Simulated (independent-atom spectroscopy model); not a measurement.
Simulated without chemical shifts from Dirac-Slater cross sections, dipole angular factors and TPP-2M paths; analyser transmission is flat. The TPP-2M gap parameter is set to 0, which shortens the paths if the solid is an insulator. At this photon energy non-dipole terms are ignored and TPP-2M is extrapolated. Listed are full shells bound by more than 14 eV, with kinetic energy above 150 eV and area above 1 % of the strongest (a doublet is listed only if both partners pass the cuts on binding and kinetic energy, and then whole if its stronger partner passes 1 %); Auger lines and the 2s levels of N, O and F are left out, and shallow levels are bands in real solids. Conditions: photon energy 2984.3 eV, 45° between source and analyser; density 3.692 g/cm³.

Q: Which composition gives this spectrum?

```csv
binding energy (eV),relative intensity
18.0,1.1
23.1,3.8
24.4,2.0
43.8,2.6
155.8,11.1
157.7,7.7
200.0,5.2
202.0,2.7
270.0,9.6
298.8,28.2
310.6,15.1
392.0,14.7
2080.0,100.0
2156.0,50.1
2373.0,24.2
2822.0,21.0
```

In this model the signal per atom, relative to the largest, is 0.210 for the peak at 2822.0, 1.00 for the peak at 2080.0.

A. Y₂Cl₃
B. Y₂Cl
C. YCl₃
D. YCl

A: D. Assignments: 18.0 Cl 3s, 23.1 Y 4p3/2, 24.4 Y 4p1/2, 43.8 Y 4s, 155.8 Y 3d5/2, 157.7 Y 3d3/2, 200.0 Cl 2p3/2, 202.0 Cl 2p1/2, 270.0 Cl 2s, 298.8 Y 3p3/2, 310.6 Y 3p1/2, 392.0 Y 3s, 2080.0 Y 2p3/2, 2156.0 Y 2p1/2, 2373.0 Y 2s, 2822.0 Cl 1s. Intensity over signal per atom gives Cl 21.0/0.210 ≈ 100, Y 100.0/1.00 ≈ 100, in the ratio 1 : 1.
